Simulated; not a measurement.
As:
```
CELL_PARAMETERS angstrom
     -3.45399     3.45399     3.45399
      3.45399    -3.45399     3.45399
      3.45399     3.45399    -3.45399
ATOMIC_POSITIONS crystal
  As 0.00000 0.25000 0.50000
  As 0.25000 0.50000 0.00000
  As 0.50000 0.00000 0.25000
  As 0.25000 0.25000 0.25000
```

Relaxed with PBEsol. Special points in fractions of this cell's reciprocal vectors: Γ (0.000, 0.000, 0.000); H (0.500, -0.500, 0.500); N (0.000, 0.000, 0.500); P (0.250, 0.250, 0.250).

Q: List the band energies nearest the Fermi level at these points for PBEsol (plane waves, PAW).

A: In eV from the Fermi level; about four levels below and three above (degenerate sets whole), none deeper than 8.9 eV; points with the same levels are listed once.

```
k                          below                above
-  -----------------------------  -------------------
Γ  -4.38 -4.38 -1.64 -1.64 -1.64       1.03 1.03 1.03
H        -0.69 -0.08 -0.08 -0.08       1.91 1.91 1.91
N        -1.52 -1.49 -1.42 -0.85       0.28 1.52 3.41
P        -2.26 -2.26 -0.52 -0.52  0.85 0.85 3.50 3.50
```

Space group I4_132. The start of the workflow was typed in or built on a structure type; neither database checked (COD, Materials Project) lists it. It is not the phase usual at ambient conditions (space group No. 166). The PBEsol relaxation kept the symmetry of its start. At this level the phase is dynamically unstable (imaginary phonons). The volume moved by 54 % from the start of the relaxation. Spin–orbit coupling is left out wherever it is not named.

Potentials: the earlier of the program's two PAW sets. The files were generated under PBE; for other functionals the program regenerates the frozen cores, and for LDA and PBEsol the local potential too.
